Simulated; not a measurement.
GaN (wurtzite), relaxed and computed with several functionals (plane waves, PAW).

```json
[
 {"functional": "r²SCAN", "a (Å)": "[?]", "c (Å)": "[?]", "V (Å³/atom)": "[?]", "gap (eV)": "[?]", "ΔH_f (eV/atom)": "[?]", "B₀ by P(V) fit (GPa)": "[?]", "electron conductivity mass (mₑ)": "[?]"},
 {"functional": "PBE", "a (Å)": "3.218", "c (Å)": "5.243", "V (Å³/atom)": "11.76", "gap (eV)": "1.71", "ΔH_f (eV/atom)": "-0.44", "B₀ by P(V) fit (GPa)": "172", "electron conductivity mass (mₑ)": "0.15"},
 {"functional": "LDA", "a (Å)": "3.152", "c (Å)": "5.138", "V (Å³/atom)": "11.05", "gap (eV)": "2.13", "ΔH_f (eV/atom)": "-0.74", "B₀ by P(V) fit (GPa)": "202", "electron conductivity mass (mₑ)": "0.19"}
]
```

### Question
What belongs in the gaps?

### Answer

- r²SCAN, a (Å): 3.183
- r²SCAN, c (Å): 5.184
- r²SCAN, V (Å³/atom): 11.37
- r²SCAN, gap (eV): 2.35
- r²SCAN, ΔH_f (eV/atom): -0.65
- r²SCAN, B₀ by P(V) fit (GPa): 197
- r²SCAN, electron conductivity mass (mₑ): 0.18

All cells were relaxed under the symmetry of their starts (and spin orders); stability against distortions was not tested throughout. Spin–orbit coupling is left out wherever it is not named.

Potentials: the later of the program's two PAW sets.

The program is a plane-wave DFT code.

Formation energies count from the lowest solids of the elements computed at the same level, not from gases.
